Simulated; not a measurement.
The relaxed structure here is a generated cell of SiNi: the first start was made by a random draw of sites in a space group, and the end was not matched to a known phase here, so it may be hypothetical. Known forms of SiNi include space group No. 62.

One stationary structure of SiNi. Level of theory: PBEsol (plane waves to 420 eV, PAW, scalar-relativistic).

```cif
data_Ni2Si2
_chemical_formula_sum 'Ni2 Si2'
_space_group_name_H-M_alt 'P 1'
_space_group_IT_number 1
_cell_length_a 4.13816
_cell_length_b 4.13816
_cell_length_c 4.13816
_cell_angle_alpha 129.558
_cell_angle_beta 101.977
_cell_angle_gamma 98.952
loop_
_space_group_symop_operation_xyz
  'x, y, z'
loop_
_atom_site_label
_atom_site_type_symbol
_atom_site_fract_x
_atom_site_fract_y
_atom_site_fract_z
_atom_site_occupancy
Ni1 Ni 0.72355 0.22355 0.50000 1
Ni2 Ni 0.13914 0.13914 0.00000 1
Si1 Si 0.09794 0.82281 0.27513 1
Si2 Si 0.54768 0.82281 0.72487 1
```

### Question
Find the space group and the Wyckoff positions (tolerance 0.01 Å).

### Answer
Space group Imm2 (No. 44); a = 3.5266 Å, b = 5.2097 Å, c = 5.3777 Å, α = β = γ = 90.00°

| atom | site | symmetry | x | y | z |
|---|---|---|---|---|---|
| Ni | 2b | mm2 | 0.0000 | 0.5000 | 0.2236 |
| Ni | 2a | mm2 | 0.0000 | 0.0000 | 0.1391 |
| Si | 4d | m.. | 0.5000 | 0.2249 | 0.3228 |

### Question
Give the shortest distances between elements (the closest pairs, up to four, under 3.6 Å).

### Answer
Ni–Si 2.22 Å; Si–Si 2.34 Å; Ni–Ni 2.64 Å.

```yaml
volume_per_atom: 12.35 Å³
band_gap: no gap (metallic)
Density of states at the Fermi level: about 0.30 states/eV/atom (0.05 eV Fermi–Dirac broadening, 16×16×16 k-mesh)
```

No spin polarisation in the result. A magnetic state may lie lower.

It was reached from a disturbed copy of a P3m1 (No. 156) cell, against which it lies -0.22 eV/atom.
